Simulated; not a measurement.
## CrB-type CmSe

The computed numbers are results of PBE, scalar-relativistic (collinear spin) in a plane-wave PAW code at 420 eV, 10×10×8 k-mesh, Gaussian smearing of 0.05 eV. The datasets are the program's generated set soft_2.

```cif
data_structure
_symmetry_space_group_name_H-M 'P 1'
_symmetry_Int_Tables_number 1
_cell_length_a 6.5201
_cell_length_b 6.5201
_cell_length_c 4.1880
_cell_angle_alpha 90.000
_cell_angle_beta 90.000
_cell_angle_gamma 143.856
_cell_volume 105.01
loop_
_atom_site_label
_atom_site_type_symbol
_atom_site_fract_x
_atom_site_fract_y
_atom_site_fract_z
_atom_site_occupancy
Cm1 Cm 0.85810 0.14190 0.25000 1
Cm2 Cm 0.14190 0.85810 0.75000 1
Se1 Se 0.62253 0.37747 0.25000 1
Se2 Se 0.37747 0.62253 0.75000 1
```

This is a trial structure: such lanthanide and actinide compounds mostly take the rock-salt structure.

Magnetic state: ferromagnetic, site spin moments Cm 6.53 μB.

Cell and atoms are those of this level's equilibrium.

Path: Γ–Y–C0 | Σ0–Γ–Z–A0 | E0–T–Y | Γ–S–R–Z–T, with Γ = (0.000, 0.000, 0.000), Y = (-0.500, 0.500, 0.000), C0 = (-0.277, 0.723, 0.000), Σ0 = (0.277, 0.277, 0.000), Z = (0.000, 0.000, 0.500), A0 = (0.277, 0.277, 0.500), E0 = (-0.277, 0.723, 0.500), T = (-0.500, 0.500, 0.500), S = (0.000, 0.500, 0.000), R = (0.000, 0.500, 0.500) in reciprocal vectors of the calculation's cell.

**Question.** Is it a metal or an insulator, and if it has a gap, where are the band edges on this path?

**Answer.** A metal: bands cross the Fermi level.

Bands as a text map, energy in eV from the Fermi level (dashes), each leg drawn with the same width, + spin up, o spin down, # both:
```
  4.86 |# +#o  ##++++### ##o #  +ooo   +     +   ##o###+###++ +#+       
  4.57 |++  #++o+####o +++++o+##o+++++ o     #+++++++o ooo++++o o##     
  4.29 |  +++####+o###o o  ++ooo  #+++++oooooo###   +oooo +# ++  ooo  oo
  4.00 |  +o+++ o o    +#   #+o oo o++o  o o #  +  #+ o   +++o+oo  ooo  
  3.71 |++ +  o++o ++#+oo+++ +    ++oo  +  oo  o ++ #   o# oo  +    o   
  3.43 |  oooo  +#+##+#    o#o####    o#o o##++ o  o +##++    + ###ooooo
  3.14 |oo ++++## #oo+o +oooo +   #ooo+ +####+#++oo+ o+++ o+   o   +  ##
  2.86 |oo     o ##### +oooo++ +++ +     + ooo   ooo+ooo#  # +o++++++#  
  2.57 |oo+ o##o   ++ #o+ooo o#++   ++++ o +#oo##oo#oo++o#oo#o  ++++#   
  2.29 | ####oo+ #+   oo + +++   +++++  ++++  #oo + o#         +     +++
  2.00 |+  o   +# +++ + ++++#ooo           +##   +++  +++o+      ooo +  
  1.71 |++oo####o+ +++ o#+++o#+ o       o   + o##+++#+++ + ++++oo       
  1.43 |#####o#o  oooo++oo#oo o  o     o +  +###o#ooo#oo# #         +   
  1.14 |ooo####oo#    #ooooo o    o   o      +o##ooo++   o oooo    +    
  0.86 |ooo#oooo#ooooooooooo####oooooooooooo##ooooooooooo#oo  oo###ooooo
  0.57 |oo#o#####oooooo#oooo#ooo#ooooooo#ooooo###ooo#oooooooooo#oooooooo
  0.29 |o#ooooo#ooooo####oo#o##ooooooooooooooo#oooo######o#ooooooooooooo
  0.00 |++-oooo--+###ooo#+++-#oo-#------ooooo+-oo++#-ooooo----#-oooooooo
 -0.29 |+oo +++ #o       #+ooo    o    #     o ++++ o    +o#oo          
 -0.57 |o+++            # o #     +oooo          ooo      + ++          
 -0.86 |+      #         ++#          +       #  +++       +            
 -1.14 |ooooooo          oo+       +++         oooo                     
 -1.43 |+++++++          ++                    ++++                     
 -1.71 |++ ++++          +++                   ++++                     
 -2.00 |++++++++        ++++        ++        ++++++                    
 -2.29 | +     +       ++  ++      +  +       +    ++      +            
 -2.57 |  +    ++     +++   ++    +    +     ++    +++   +++++          
 -2.86 |ooo####  +++++##oooo+++ ++++oo  ++  +  ##ooo#######+++++        
        Γ    Y     CΣ     Γ    Z    AE    T     YΓ     S    R    Z     T
```

Without a U the 5f levels of Cm lie too near the Fermi level, so their share of the states there, and what hangs on it, is overstated. Spin–orbit coupling, which matters for such heavy elements, is left out. The run wasn't fully tested for a lower electronic state. Site moments are of spin, integrated over atomic spheres. Only parallel moments were tried, so the real magnetic order may be another.

Time and hardware: the run behind this (4 atoms in its input, 2 SCF iterations) needed 6.9 min on 2 threads (processor not recorded). The program was a development build.
